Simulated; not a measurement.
# Polymorphs of MnInCu4

Computed with an electronic-structure code, DFT PBE, scalar-relativistic, plane waves, PAW. Settings: cutoff 420 eV, Γ-centred meshes spaced at most about 0.3 Å⁻¹, and about 0.25 Å⁻¹ or finer for metals (2π included), Gaussian smearing. Spin is collinear.

The zero of energy is the elements' standard structures at the same level; no fitted shifts are applied.

All energies are static (0 K, no zero-point motion). Larger cells and other orderings weren't all tried, so the list isn't exhaustive. Another magnetic order may lie lower.

Invented guesses were relaxed alike, and ends that match in structure, energy and magnetic state were merged. ΔE counts from the first row. Coordination counts all near atoms (those within 1.25 times the shortest distance at each site; a plus sign parts nearer from farther groups). The ends were matched against large subsets of the Crystallography Open Database and the Materials Project, so a missing match doesn't prove that a structure is unreported.

```csv
#,reached from,type and space group,atoms,Å³/atom,coordination,ΔE (meV/atom),gap on mesh (eV),moments,in databases
1,random cell,P6/mmm (No. 191),6,14.2,"Mn 14, In 14, Cu 11",0,0.00,"parallel, 3.6 μB",no match
2,random cell,P4/mmm (No. 123),6,16.3,"Mn 8, In 8+4, Cu 8",223,0.00,"parallel, 3.8 μB",no match
3,random cell,P4/m (No. 83),6,17.2,"Mn 8+2, In 6, Cu 8",409,0.00,"parallel, 3.4 μB",no match
```

The lowest: Space group P6/mmm (No. 191), hexagonal, a = 4.223 Å, c = 5.522 Å. Mn is surrounded by 12 Cu at 2.75 Å and 2 In at 2.76 Å; In is surrounded by 2 Mn at 2.76 Å and 12 Cu at 2.86 Å; Cu has 4 Cu at 2.44–2.54 Å, 3 Mn at 2.75 Å, 3 In at 2.86 Å and 1 Cu at 2.99 Å. Its energy over the elements is +0.09 eV/atom. It can't be a ground state, since the elements alone are lower. An observed structure of this formula, if there is one, may be missing.

```
Mn In Cu
1.0
     4.22295    0.00000    0.00000
    -2.11148    3.65718    0.00000
     0.00000    0.00000    5.52190
Mn In Cu
1 1 4
Direct
  0.00000 0.00000 0.50000
  0.00000 0.00000 0.00000
  0.33333 0.66667 0.72968
  0.33333 0.66667 0.27032
  0.66667 0.33333 0.27032
  0.66667 0.33333 0.72968
```

The second: Space group P4/mmm (No. 123), tetragonal, a = 3.419 Å, c = 8.380 Å. Around Mn lie 8 Cu at 2.60 Å; In is surrounded by 8 Cu at 2.81 Å and 4 In at 3.42 Å; around Cu lie 4 Cu at 2.42 Å, 2 Mn at 2.60 Å and 2 In at 2.81 Å. Counting all near atoms, the first has Mn 14, In 14, Cu 11 and the second has Mn 8, In 8+4, Cu 8. Cells relaxed within their symmetry can be saddle points. Some types were kept out of the candidates beforehand, so the set may lack a known form.
